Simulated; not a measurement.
**How far is this PbO2 from the hull?**

All numbers below come from DFT PBE, scalar-relativistic, plane waves, PAW. All cells share a 420 eV cutoff and Γ-centred k meshes spaced at most about 0.3 Å⁻¹ (about 0.25 or finer for metals, 2π included). No spin polarisation.

The zero of energy is the elements' standard structures at the same level (O₂ as a molecule); no fitted shifts are applied.

All energies are static (0 K, no zero-point motion). Spin–orbit coupling, which can matter for Pb, is left out.

The competitors are the elements and 5 reference phases of this chemical system (from databases or known types: Pb2O, Pb2O3, Pb3O4, PbO, PbO2), relaxed at the same level; other known phases may be missing.

The candidate was reached from: 3-, 6-connected net.

```yaml
crystal:
  lattice:
    - [0.00000, 4.77800, 4.77800]
    - [4.77800, 0.00000, 4.77800]
    - [4.77800, 4.77800, 0.00000]
  atoms:
    - { symbol: Pb, position: [0.62500, 0.62500, 0.62500] }
    - { symbol: Pb, position: [0.62500, 0.62500, 0.12500] }
    - { symbol: Pb, position: [0.62500, 0.12500, 0.62500] }
    - { symbol: Pb, position: [0.12500, 0.62500, 0.62500] }
    - { symbol: O, position: [0.42358, 0.85881, 0.85881] }
    - { symbol: O, position: [0.85881, 0.85881, 0.85881] }
    - { symbol: O, position: [0.82642, 0.39119, 0.39119] }
    - { symbol: O, position: [0.39119, 0.39119, 0.82642] }
    - { symbol: O, position: [0.39119, 0.39119, 0.39119] }
    - { symbol: O, position: [0.39119, 0.82642, 0.39119] }
    - { symbol: O, position: [0.85881, 0.85881, 0.42358] }
    - { symbol: O, position: [0.85881, 0.42358, 0.85881] }
```

Question: Where does it stand against these competitors?

Answer: Not the lowest form: another structure of the same formula lies lower. Its formation energy is -0.671 eV/atom. The lowest competing phase at this composition is this:

```csv
phase,space group,source,share of atoms,ΔE_f (eV/atom)
PbO2,P4_2/mnm (No. 136),Materials Project,1.0000,-0.793
```

The candidate lies 122 meV/atom above this phase (123 meV/atom from unrounded values). The candidate matches no cell in the subsets of the Crystallography Open Database and the Materials Project at hand. It is metastable at best. Checks: no imaginary mode at Γ (other wave vectors untested).
